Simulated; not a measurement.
Input, command and steps of a relaxation.

```yaml
crystal:
  lattice:
    - [0.0, 4.6175199027, -3.1554203559]
    - [0.0, -4.6175199027, -3.1554203559]
    - [-4.6175199027, 0.0, 3.1554203559]
  atoms:
    - { symbol: Zr, position: [0.0, 0.0, 1.0] }
    - { symbol: Ru, position: [0.5, 0.5, 1.0] }
    - { symbol: Ru, position: [0.25, 0.75, 0.5] }
    - { symbol: Ru, position: [0.75, 0.25, 0.5] }
    - { symbol: O, position: [0.5, 0.1942773935, 0.6942773935] }
    - { symbol: O, position: [0.0, 0.6942773935, 0.6942773935] }
    - { symbol: O, position: [0.5557226065, 0.75, 0.8057226065] }
    - { symbol: O, position: [0.0557226065, 0.25, 0.8057226065] }
    - { symbol: O, position: [0.5, 0.8057226065, 0.3057226065] }
    - { symbol: O, position: [0.0, 0.3057226065, 0.3057226065] }
    - { symbol: O, position: [0.9442773935, 0.75, 0.1942773935] }
    - { symbol: O, position: [0.4442773935, 0.25, 0.1942773935] }
basis:
  ecutwfc: 420
kpoints:
  mp_grid: { grid: [8, 8, 8] }
hamiltonian:
  xc: pbe
scf:
  occupations: { method: gaussian, width: 0.1 }
output:
  forces: true
  stress: true
  eigenvalues: true
  write_density: true
  write_potential: true
  elf: true
  volumetric_format: npy
relax:
  adjacent_minimum: "off"
  f_tol: 0.015
  max_steps: 60
  cell: { stress_tol: 0.15 }
```

```bash
dft run input.yaml --threads 2 --pin off --max-ram 5120MiB --backend cpu --events-out ev --progress --plain --runs-dir out
```

Method: DFT PBE, scalar-relativistic, plane waves, PAW.

Of 9 frames 8 are shown, positions in Å and forces in eV/Å; the SCF threshold varies from step to step. Steps run on the plane waves of an earlier cell, with a Pulay correction in the pressure. The basis is chosen afresh for the last frame, the zero of the energies, and at times for earlier ones too; energy and pressure step there, also at an unchanged geometry.

```xyz
12
Lattice="0.0000 4.6175 -3.1554 0.0000 -4.6175 -3.1554 -4.6175 0.0000 3.1554" Properties=species:S:1:pos:R:3:forces:R:3 pbc="T T T" step=1 free_energy_over_end_meV_per_atom=52.38 pressure_GPa=2.86
Zr   -4.6175    0.0000    3.1554    0.0000    0.0000    0.0000
Ru   -4.6175    0.0000    0.0000    0.0000    0.0000    0.0000
Ru   -2.3088   -2.3088   -1.5777    0.0000    0.0000   -0.2815
Ru   -2.3088    2.3088   -1.5777    0.0000    0.0000    0.2815
O    -3.2058    1.4117    0.0000   -0.0949   -0.0949    0.0000
O    -3.2058   -3.2058    0.0000    1.9170    1.9170    0.0000
O    -3.7204   -0.8971   -1.5777    1.2396   -1.2396    1.6728
O    -3.7204   -0.8971    1.5777    1.2396   -1.2396   -1.6728
O    -1.4117   -1.4117   -3.1554    0.0949    0.0949    0.0000
O    -1.4117   -1.4117    0.0000   -1.9170   -1.9170    0.0000
O    -0.8971    0.8971   -4.7331   -1.2396    1.2396    1.6728
O    -0.8971    0.8971   -1.5777   -1.2396    1.2396   -1.6728
12
Lattice="-0.0191 4.6717 -3.1222 0.0191 -4.6717 -3.1222 -4.6717 0.0191 3.1222" Properties=species:S:1:pos:R:3:forces:R:3 pbc="T T T" step=2 free_energy_over_end_meV_per_atom=2.40 pressure_GPa=-2.06
Zr   -4.6717    0.0191    3.1222    0.0000    0.0000    0.0000
Ru   -4.6717    0.0191    0.0000    0.0000    0.0000    0.0000
Ru   -2.3263   -2.3263   -1.5866    0.0000    0.0000    0.4280
Ru   -2.3454    2.3454   -1.5356    0.0000    0.0000   -0.4280
O    -3.2659    1.4248    0.0000   -0.0463   -0.0463    0.0000
O    -3.1822   -3.1822    0.0000    0.1279    0.1279    0.0000
O    -3.7192   -0.9334   -1.5039    0.0865   -0.0865   -0.0117
O    -3.7192   -0.9334    1.5039    0.0865   -0.0865    0.0117
O    -1.4058   -1.4058   -3.1222    0.0463    0.0463    0.0000
O    -1.4704   -1.4704    0.0000   -0.1279   -0.1279    0.0000
O    -0.9525    0.9525   -4.6262   -0.0865    0.0865   -0.0117
O    -0.9525    0.9525   -1.6183   -0.0865    0.0865    0.0117
12
Lattice="-0.0119 4.6685 -3.0986 0.0119 -4.6685 -3.0986 -4.6685 0.0119 3.0986" Properties=species:S:1:pos:R:3:forces:R:3 pbc="T T T" step=3 free_energy_over_end_meV_per_atom=0.61 pressure_GPa=0.32
Zr   -4.6685    0.0119    3.0986    0.0000    0.0000    0.0000
Ru   -4.6685    0.0119    0.0000    0.0000    0.0000    0.0000
Ru   -2.3283   -2.3283   -1.5666    0.0000    0.0000   -0.0155
Ru   -2.3402    2.3402   -1.5320    0.0000    0.0000    0.0155
O    -3.2642    1.4162    0.0000   -0.0400   -0.0400    0.0000
O    -3.1857   -3.1857    0.0000    0.0442    0.0442    0.0000
O    -3.7123   -0.9442   -1.4898    0.0043   -0.0043   -0.0584
O    -3.7123   -0.9442    1.4898    0.0043   -0.0043    0.0584
O    -1.4043   -1.4043   -3.0986    0.0400    0.0400    0.0000
O    -1.4709   -1.4709    0.0000   -0.0442   -0.0442    0.0000
O    -0.9562    0.9562   -4.5885   -0.0043    0.0043   -0.0584
O    -0.9562    0.9562   -1.6088   -0.0043    0.0043    0.0584
12
Lattice="-0.0111 4.6692 -3.1008 0.0111 -4.6692 -3.1008 -4.6692 0.0111 3.1008" Properties=species:S:1:pos:R:3:forces:R:3 pbc="T T T" step=4 free_energy_over_end_meV_per_atom=0.58 pressure_GPa=0.05
Zr   -4.6692    0.0111    3.1008    0.0000    0.0000    0.0000
Ru   -4.6692    0.0111    0.0000    0.0000    0.0000    0.0000
Ru   -2.3290   -2.3290   -1.5690    0.0000    0.0000    0.0226
Ru   -2.3402    2.3402   -1.5318    0.0000    0.0000   -0.0226
O    -3.2658    1.4146    0.0000   -0.0270   -0.0270    0.0000
O    -3.1852   -3.1852    0.0000    0.0286    0.0286    0.0000
O    -3.7131   -0.9450   -1.4933   -0.0062    0.0062   -0.0340
O    -3.7131   -0.9450    1.4933   -0.0062    0.0062    0.0340
O    -1.4034   -1.4034   -3.1008    0.0270    0.0270    0.0000
O    -1.4729   -1.4729    0.0000   -0.0286   -0.0286    0.0000
O    -0.9562    0.9562   -4.5941    0.0062   -0.0062   -0.0340
O    -0.9562    0.9562   -1.6075    0.0062   -0.0062    0.0340
12
Lattice="-0.0115 4.6707 -3.1000 0.0115 -4.6707 -3.1000 -4.6707 0.0115 3.1000" Properties=species:S:1:pos:R:3:forces:R:3 pbc="T T T" step=5 free_energy_over_end_meV_per_atom=0.55 pressure_GPa=-0.02
Zr   -4.6707    0.0115    3.1000    0.0000    0.0000    0.0000
Ru   -4.6707    0.0115    0.0000    0.0000    0.0000    0.0000
Ru   -2.3296   -2.3296   -1.5693    0.0000    0.0000    0.0102
Ru   -2.3411    2.3411   -1.5307    0.0000    0.0000   -0.0102
O    -3.2692    1.4130    0.0000   -0.0081   -0.0081    0.0000
O    -3.1838   -3.1838    0.0000    0.0055    0.0055    0.0000
O    -3.7141   -0.9451   -1.4959   -0.0094    0.0094   -0.0084
O    -3.7141   -0.9451    1.4959   -0.0094    0.0094    0.0084
O    -1.4014   -1.4014   -3.1000    0.0081    0.0081    0.0000
O    -1.4753   -1.4753    0.0000   -0.0055   -0.0055    0.0000
O    -0.9566    0.9566   -4.5959    0.0094   -0.0094   -0.0084
O    -0.9566    0.9566   -1.6041    0.0094   -0.0094    0.0084
12
Lattice="-0.0123 4.6736 -3.0965 0.0123 -4.6736 -3.0965 -4.6736 0.0123 3.0965" Properties=species:S:1:pos:R:3:forces:R:3 pbc="T T T" step=6 free_energy_over_end_meV_per_atom=0.54 pressure_GPa=-0.01
Zr   -4.6736    0.0123    3.0965    0.0000    0.0000    0.0000
Ru   -4.6736    0.0123    0.0000    0.0000    0.0000    0.0000
Ru   -2.3307   -2.3307   -1.5682    0.0000    0.0000   -0.0045
Ru   -2.3429    2.3429   -1.5283    0.0000    0.0000    0.0045
O    -3.2734    1.4125    0.0000   -0.0011   -0.0011    0.0000
O    -3.1844   -3.1844    0.0000    0.0003    0.0003    0.0000
O    -3.7162   -0.9451   -1.4958    0.0001   -0.0001    0.0003
O    -3.7162   -0.9451    1.4958    0.0001   -0.0001   -0.0003
O    -1.4002   -1.4002   -3.0965    0.0011    0.0011    0.0000
O    -1.4769   -1.4769    0.0000   -0.0003   -0.0003    0.0000
O    -0.9574    0.9574   -4.5924   -0.0001    0.0001    0.0003
O    -0.9574    0.9574   -1.6007   -0.0001    0.0001   -0.0003
12
Lattice="-0.0123 4.6736 -3.0965 0.0123 -4.6736 -3.0965 -4.6736 0.0123 3.0965" Properties=species:S:1:pos:R:3:forces:R:3 pbc="T T T" step=7 free_energy_over_end_meV_per_atom=0.03 pressure_GPa=0.05
Zr   -4.6736    0.0123    3.0965    0.0000    0.0000    0.0000
Ru   -4.6736    0.0123    0.0000    0.0000    0.0000    0.0000
Ru   -2.3307   -2.3307   -1.5682    0.0000    0.0000   -0.0048
Ru   -2.3429    2.3429   -1.5283    0.0000    0.0000    0.0048
O    -3.2734    1.4125    0.0000   -0.0015   -0.0015    0.0000
O    -3.1844   -3.1844    0.0000   -0.0004   -0.0004    0.0000
O    -3.7162   -0.9451   -1.4958    0.0003   -0.0003    0.0006
O    -3.7162   -0.9451    1.4958    0.0003   -0.0003   -0.0006
O    -1.4002   -1.4002   -3.0965    0.0015    0.0015    0.0000
O    -1.4769   -1.4769    0.0000    0.0004    0.0004    0.0000
O    -0.9574    0.9574   -4.5924   -0.0003    0.0003    0.0006
O    -0.9574    0.9574   -1.6007   -0.0003    0.0003   -0.0006
12
Lattice="-0.0132 4.6779 -3.0917 0.0132 -4.6779 -3.0917 -4.6779 0.0132 3.0917" Properties=species:S:1:pos:R:3:forces:R:3 pbc="T T T" step=9 free_energy_over_end_meV_per_atom=0.00 pressure_GPa=0.02
Zr   -4.6779    0.0132    3.0917    0.0000    0.0000    0.0000
Ru   -4.6779    0.0132    0.0000    0.0000    0.0000    0.0000
Ru   -2.3323   -2.3323   -1.5672    0.0000    0.0000    0.0079
Ru   -2.3456    2.3456   -1.5244    0.0000    0.0000   -0.0079
O    -3.2788    1.4124    0.0000    0.0021    0.0021    0.0000
O    -3.1863   -3.1863    0.0000    0.0010    0.0010    0.0000
O    -3.7187   -0.9460   -1.4946   -0.0016    0.0016   -0.0012
O    -3.7187   -0.9460    1.4946   -0.0016    0.0016    0.0012
O    -1.3991   -1.3991   -3.0917   -0.0021   -0.0021    0.0000
O    -1.4784   -1.4784    0.0000   -0.0010   -0.0010    0.0000
O    -0.9592    0.9592   -4.5863    0.0016   -0.0016   -0.0012
O    -0.9592    0.9592   -1.5970    0.0016   -0.0016    0.0012
```

It took 4.4 min on 2 threads of Arm Neoverse V1 (shared host), peak memory 0.88 GiB.

Spin polarisation was left out, and a magnetic state may lie lower.